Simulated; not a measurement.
# Guessed and relaxed cells of BeFeO3

The cell of BeFeO3 is invented: species swapped into a database cell of YScO3 (P6_3/mmc, No. 194), with Fe on the Y sites and Be on the Sc sites. The dimensions are guesses.

start:

Space group P6_3/mmc (No. 194). a = 3.125 Å, b = 3.125 Å, c = 10.832 Å, α = 90.00°, β = 90.00°, γ = 120.00°
```csv
atom,site,symmetry,x,y,z
Be,2c,-6m2,0.6667,0.3333,0.7500
Fe,2a,-3m.,0.0000,0.0000,0.5000
O,4f,3m.,0.6667,0.3333,0.5831
O,2b,-6m2,0.0000,0.0000,0.7500
```

The calculation used DFT PBE, scalar-relativistic, plane waves, PAW. Cutoff 420 eV, Gaussian smearing, Γ-centred meshes. Cell and atoms relax first on a coarse mesh, the cell is then made exact in the group found at 0.06 to 0.08 Å, and last on a converged mesh; the steps can't lower the symmetry of their start. Collinear spin, starting moments Fe 4.0 (×2) μB.

end:

Space group P6_3/mmc (No. 194). a = 2.736 Å, b = 2.736 Å, c = 17.073 Å, α = 90.00°, β = 90.00°, γ = 120.00°
```tsv
atom	site	symmetry	x	y	z
Be	2c	-6m2	0.6667	0.3333	0.7500
Fe	2a	-3m.	0.0000	0.0000	0.5000
O	4f	3m.	0.6667	0.3333	0.5596
O	2b	-6m2	0.0000	0.0000	0.7500
```

The symmetry stays P6_3/mmc (No. 194). The volume per atom grows by 20.8 %, from 9.2 to 11.1 Å³. The shortest distance goes from 1.80 Å (Be–O) to 1.58 Å (Be–O). The ratio c/a of the conventional cell changes by a factor of 1.80.

```yaml
Volume_per_atom: 11.1 Å³
Density: 3.4 g/cm³
Energy_over_the_elements: −1.72 eV/atom
Gap_on_the_12×12×2_mesh_of_the_10-atom_cell: 0 eV (a metal)
Net_moment_per_atom: 0.40 μB
Moment_by_site: Fe 1.6 (×2) μB
```

Energies over the elements count from the elements' standard structures at the same level (O₂ as a molecule), with no fitted energy shifts. It lies below the elements, which doesn't yet make it stable against other compounds or structures.

The last run used collinear spin and Gaussian smearing of 0.10 eV. Weakly bound directions are ill-defined at this level, which has no dispersion term. In such compounds of Fe a zero gap at this level may well be an artefact, since no Hubbard U is applied. Another magnetic order may lie lower. A structure relaxed within its symmetry needn't be a true minimum.

Timing: 3 of the runs behind this (inputs of 10 atoms; 1 unconverged or failed) lasted 44 s to 11 min of wall time each, on one thread of Arm Neoverse V1. Launch command: `dft run input.yaml --threads 1 --pin off --max-ram 2560MiB --backend cpu --events-out ev --progress --plain --runs-dir out`. The hosts were shared, and the program was a development build.
